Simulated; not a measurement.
Structure map: energy, volume and gap of polymorphs

A comparison from first-principles data. Relaxing one composition in several structure types shows which are competitive, which pressure would favour, and how volume and gap change with structure.

The reference row is TaN, WC type, P-6m2. The reference is the lowest phase computed, which need not be the stable form in nature.

**Data**

Levels of theory: energy: r²SCAN, total energy at 0 K with the change to a 700 eV cutoff added (comparable within one formula alone); volume per atom: r²SCAN, relaxed cell; gap: r²SCAN; bulk modulus: r²SCAN, equation-of-state fit.

The figures follow from the printed values by these rules: ΔE = E − E_ref; ΔV = V − V_ref; temperature scale ΔE/k_B = 11.605 K/meV × ΔE.

```csv
crystal,E (eV/atom),V (Å³/atom),gap (eV),B₀ (GPa),ΔE (meV/atom),ΔV (Å³/atom),ΔE/k_B (K)
"TaN, CsCl type",−5165.072,10.22,0.00,337,833.0,−0.55,9700
"TaN, WC type, P-6m2, reference",−5165.905,10.77,0.00,359,0.0,0.00,0
"TaN, rock salt",−5165.528,10.62,0.00,351,377.0,−0.15,4400
"TaN, P6/mmm hP6",−5165.449,11.50,0.00,298,456.0,0.73,5300
```

Started from generated or typed cells, with no claim that the phase is known: TaN, CsCl type. Runs started from generated or typed cells of the structure named: TaN, rock salt. No claim is made that these are known or stable phases: TaN, WC type, P-6m2; TaN, P6/mmm hP6. Of the phases: cubic TaN is an ideal cell held by symmetry, the hexagonal WC type being lower in energy and real cubic films off stoichiometry. Dynamically unstable, with imaginary phonons beyond 50i cm⁻¹ at the level named: TaN, rock salt (PBE). No gap (0.00) means none at this level, which can close a small real gap. Spin–orbit coupling is left out unless named.

**Worked example**

Arithmetic for TaN, rock salt:

ΔE = 1000 × (−5165.528 − (−5165.905)) = 377.0 meV/atom; ΔV = 10.62 − 10.77 = −0.15 Å³/atom; ΔE/k_B: 11.605 × 377.0 = 4400 K.

**Result**

Ranking by ΔE, lowest first: TaN, WC type, P-6m2 (0.0 ± 5.0), TaN, rock salt (377.0 ± 5.0), TaN, P6/mmm hP6 (456.0 ± 5.0), TaN, CsCl type (833.0 ± 5.0). The ± follows from allowances picked for this note (energy 0.004 eV/atom, 3 meV/atom on the figure itself), carried to first order and added in quadrature, each row's own inputs moving alone; ≈ joins neighbours closer than their two ± added in quadrature.

Denser than the reference, so favoured by pressure; with fixed volumes the enthalpies cross at P ≈ 0.1602 ΔE/|ΔV|: TaN, CsCl type 0.1602 × 833.0/0.55 = 240 GPa. TaN, rock salt is denser too, but by so little that its crossing lies at a higher pressure still. Each is against the reference alone, so another phase may come first, and differences in compressibility move them.

**Caveats**

Vibrational free energy is left out, and phases that were not computed could lie lower. Rows are a sample of the computed phases of this formula. Limits of the draw: a spread of over 30 meV/atom, none over 0.9 eV/atom above the reference, within 8 meV/atom of the lowest or within 3 meV/atom of a neighbour. As a rule kept out of such tables: 4f compounds, open-shell compounds run without a Hubbard term, cells close to a higher symmetry, and runs set to a pressure or over 12 % in volume from the crystal's fullest run.
